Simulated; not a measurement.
Input:

Input:
```yaml
crystal:
  lattice:
    - [4.5842051523, 0.0, 0.0]
    - [-2.2921025762, 3.9700381181, 0.0]
    - [0.0, 0.0, 6.576275877]
  atoms:
    - { symbol: Si, position: [0.1638554642, 0.8361445358, 0.8333333333] }
    - { symbol: Si, position: [0.3277109285, 0.1638554642, 0.1666666667] }
    - { symbol: Si, position: [0.1638554642, 0.3277109285, 0.5] }
    - { symbol: Si, position: [0.8361445358, 0.1638554642, 0.8333333333] }
    - { symbol: Si, position: [0.6722890715, 0.8361445358, 0.1666666667] }
    - { symbol: Si, position: [0.8361445358, 0.6722890715, 0.5] }
    - { symbol: Mo, position: [0.5, 0.0, 0.5] }
    - { symbol: Mo, position: [0.5, 0.5, 0.8333333333] }
    - { symbol: Mo, position: [0.0, 0.5, 0.1666666667] }
kpoints:
  mp_grid: { grid: [7, 7, 4] }
  band_path:
    path:
      - [[0.0, 0.0, 0.0], [0.5, 0.0, 0.0], [0.3333333333, 0.3333333333, 0.0], [0.0, 0.0, 0.0], [0.0, 0.0, 0.5], [0.5, 0.0, 0.5], [0.3333333333, 0.3333333333, 0.5], [0.0, 0.0, 0.5]]  # Γ-M-K-Γ-A-L-H-A
      - [[0.5, 0.0, 0.5], [0.5, 0.0, 0.0]]  # L-M
      - [[0.3333333333, 0.3333333333, 0.5], [0.3333333333, 0.3333333333, 0.0]]  # H-K
      - [VBM, CBM]
    npoints: 12
hamiltonian:
  xc: r2scan
  pseudopotentials: { kind: paw }
scf:
  n_extra_bands: 18
  convergence: { dr2_threshold: 0.0000000001 }
  occupations: { method: fixed }
checkpoint: { write: static.run }
output:
  forces: true
  stress: true
  eigenvalues: true
  cutoff_correction: 700 eV
  dos:
    e_range: [-15.0, 12.0]
    de: 0.05
    nscf_kmesh: { grid: [11, 11, 7] }
    projected: { site_lists: { cell: [Mo, Si] } }
```

Output (shortened):

```
Pseudopotential: Si, paw, valence charge 4
Pseudopotential: Mo, paw, valence charge 14
Functional definition: r2SCAN
Crystal: 9 atoms, lattice volume = 119.685 Å³
Basis set: ecut = 500 eV, 3101 PW (Γ), exchange–correlation on 144×144×192 points (64 copies of the dense FFT grid, shifted against one another)
Bands: 51, of which v1, the nominal top of the filled ones, is band 33 counted from 1 (32 counted from 0)
Symmetry: 12 space group operations
Space group: P6222 (ITA 180), of the structure as read, at distance tolerance 4.9e-5 Å
k-points: 24 of 196 (time reversal used)
SCF iter   1: F=—  HF=-18741.044738 eV  |F-HF|=—  |Δ(HF+E_count)|=         —  Δρ=9.63e-3  dr2=8.01e-2  dr2_τ=1.02e-1  ethr=1.77e-3  ⟨swp⟩=4.6  Hψ=4198  notcnv=0  defer=338
preconditioner: auto → Resta (q_TF=auto, 2.471 Å⁻¹)
SCF iter   2: F=—  HF=-18741.156576 eV  |F-HF|=—  |Δ(HF+E_count)|=   1.12e-1  Δρ=5.95e-3  dr2=2.40e-2  dr2_τ=1.23e-3  ethr=1.21e-4  ⟨swp⟩=2.0  Hψ=1970  notcnv=0  defer=382
SCF iter   3: F=—  HF=-18741.159763 eV  |F-HF|=—  |Δ(HF+E_count)|=   3.19e-3  Δρ=1.86e-3  dr2=6.51e-3  dr2_τ=1.61e-3  ethr=3.63e-5  ⟨swp⟩=2.0  Hψ=1702  notcnv=0  defer=382
SCF iter   4: F=—  HF=-18741.158835 eV  |F-HF|=—  |Δ(HF+E_count)|=   9.28e-4  Δρ=3.08e-4  dr2=4.15e-5  dr2_τ=6.21e-6  ethr=9.86e-6  ⟨swp⟩=2.0  Hψ=1369  notcnv=0  defer=383
SCF iter   5: F=—  HF=-18741.158848 eV  |F-HF|=—  |Δ(HF+E_count)|=   1.34e-5  Δρ=9.15e-5  dr2=6.49e-6  dr2_τ=2.73e-7  ethr=6.29e-8  ⟨swp⟩=2.0  Hψ=1652  notcnv=0  defer=283
SCF iter   6: F=—  HF=-18741.158852 eV  |F-HF|=—  |Δ(HF+E_count)|=   3.73e-6  Δρ=1.72e-5  dr2=2.54e-7  dr2_τ=1.61e-8  ethr=9.83e-9  ⟨swp⟩=2.0  Hψ=1407  notcnv=0  defer=278
SCF iter   7: F=—  HF=-18741.158853 eV  |F-HF|=—  |Δ(HF+E_count)|=   8.74e-7  Δρ=3.46e-6  dr2=7.98e-9  dr2_τ=3.13e-10  ethr=3.85e-10  ⟨swp⟩=2.0  Hψ=1478  notcnv=0  defer=277
SCF iter   8: F=—  HF=-18741.158853 eV  |F-HF|=—  |Δ(HF+E_count)|=   2.11e-8  Δρ=5.36e-7  dr2=2.58e-10  dr2_τ=7.38e-12  ethr=1.21e-11  ⟨swp⟩=2.1  Hψ=1674  notcnv=0  defer=277
SCF iter   9: F=-18741.158853 eV  HF=-18741.158853 eV  |F-HF|=1.46e-11  |Δ(HF+E_count)|=  9.42e-10  Δρ=1.14e-7  dr2=1.20e-11  dr2_τ=6.01e-13  ethr=1.00e-12  ⟨swp⟩=13.8  Hψ=7141  notcnv=0
SCF 1 converged in 9 iterations: F = -18741.158853 eV  dr2 = 1.20e-11
NSCF: frozen V_eff on 28 k-points
NSCF: frozen V_eff on 28 k-points
NSCF: frozen V_eff on 28 k-points
NSCF: frozen V_eff on 28 k-points
NSCF: frozen V_eff on 2 k-points
NSCF: frozen V_eff on 14 k-points
NSCF: frozen V_eff on 10 k-points
NSCF: frozen V_eff on 10 k-points
NSCF: frozen V_eff on 10 k-points
NSCF: frozen V_eff on 124 k-points
NSCF: frozen V_eff on 64 k-points
SCF converged after 9 iterations
Free energy (F): -18741.158853 eV
Harris-Foulkes:  -18741.158853 eV  (|F-HF|=1.46e-11)
Internal energy: -18741.158853 eV  (E = F + TS)
E sigma→0 (E₀):  -18741.158853 eV
Estimated correction to a cutoff of 700 eV: -0.010793 eV
Fermi energy:    16.564899 eV
--- Per-component energies (eV) ---
  E_band       = -171.407964
  E_kinetic    = 1594.349680
  E_local      = -3411.168227  (includes V_loc(G=0)·N_el)
  E_nonlocal   = 571.222166
  E_hartree    = 1274.707442
  E_xc         = -858.544494
  E_vxc        = -1090.332983  (∫ρ·V_xc dr)
  E_paw        = -12769.167068  (= ΣΔE_a)
  E_vpaw       = -449.690927  (= ΣTr[D̂ρ^β])
  E_aug_tail   = 0.000059  (compensation charges beyond the density's cutoff)
  E_vtau       = 64.797300  (kinetic-family band-sum trace: ∫τ·v_τ [+ j·A + Jᵃ·Aᵃ] dr)
  E_ewald      = -5141.436202
  E_core_change = -1.122209  (= ΣΔE_core)
  E_smearing   =  0.000000  (= −TS)
  E_closure    = 0.000000  (closes the sum)
  Σ components = -18741.158853   (vs F -18741.158853, Δ=0.00e0)
  [band-id]    e_kinetic+e_local+e_nonlocal+2·e_hartree+e_vxc+e_vpaw+e_augmentation_tail+e_vtau = -171.408049   (vs E_band -171.407964, Δ=-8.54e-5)
--- Forces (eV/Å), atoms counted from 1 ---
  atom   1  Si    -0.00010770     0.00006218     0.00000000
  atom   2  Si    -0.00010770    -0.00006218     0.00000000
  atom   3  Si     0.00000000    -0.00012436     0.00000000
  atom   4  Si     0.00010770    -0.00006218     0.00000000
  atom   5  Si     0.00010770     0.00006218     0.00000000
  atom   6  Si     0.00000000     0.00012436     0.00000000
  atom   7  Mo     0.00000000     0.00000000     0.00000000
  atom   8  Mo     0.00000000     0.00000000     0.00000000
  atom   9  Mo     0.00000000     0.00000000     0.00000000
  max |Σ_I F_I| component: 4.05e-17 eV/Å
--- Stress (GPa, compression-positive) ---
        0.004043       0.000000       0.000000
        0.000000       0.004043       0.000000
        0.000000       0.000000      -0.004996
  P = ⅓ Tr σ = 0.0010 GPa (0.010 kbar)
--- Band table (eV; the first three rows and the last of 24) ---
  k-point 0: bands = ["-46.3960", "-46.3619", "-46.3619", "-19.9176", "-19.9161", "-19.9161", "-19.9017", "-19.9017", "-19.8065", "-19.7472", "-19.7472", "-19.7297", "1.8390", "5.1131", "5.1131", "8.9394", "9.6839", "9.6839", "10.3840", "10.3840", "11.2376", …
  k-point 1: bands = ["-46.3929", "-46.3732", "-46.3536", "-19.9570", "-19.9135", "-19.9085", "-19.8892", "-19.8574", "-19.8091", "-19.7854", "-19.7477", "-19.7161", "2.0822", "3.8456", "6.3776", "9.1309", "9.5607", "9.7814", "9.9883", "10.6107", "10.8999", …
  k-point 2: bands = ["-46.3846", "-46.3846", "-46.3506", "-19.9716", "-19.9180", "-19.8910", "-19.8910", "-19.8087", "-19.8087", "-19.7954", "-19.7954", "-19.7044", "2.7820", "2.7820", "7.1697", "8.9072", "9.5630", "9.5630", "9.8449", "10.6123", "10.6123", …
  k-point 23: bands = ["-46.3840", "-46.3706", "-46.3643", "-19.9695", "-19.9555", "-19.9493", "-19.8710", "-19.8524", "-19.8348", "-19.7478", "-19.7436", "-19.7034", "4.7436", "4.8497", "5.5285", "6.4762", "6.7882", "8.0759", "10.0915", "10.2610", "10.8835", …
```

Cost: roughly 3 core-minutes on shared cores.

Space group P6_222. The first step of the workflow began from a Materials Project structure, measured or hypothetical; the Crystallography Open Database copy checked does not list it. It is not the phase usual at ambient conditions (space group No. 139). The cell was relaxed with r²SCAN under the symmetry of its start; its stability against distortions is not shown here. No spin polarisation was allowed. Spin–orbit coupling is left out wherever it is not named.

Potentials: the later of the program's two PAW sets.

The program is a plane-wave DFT code.
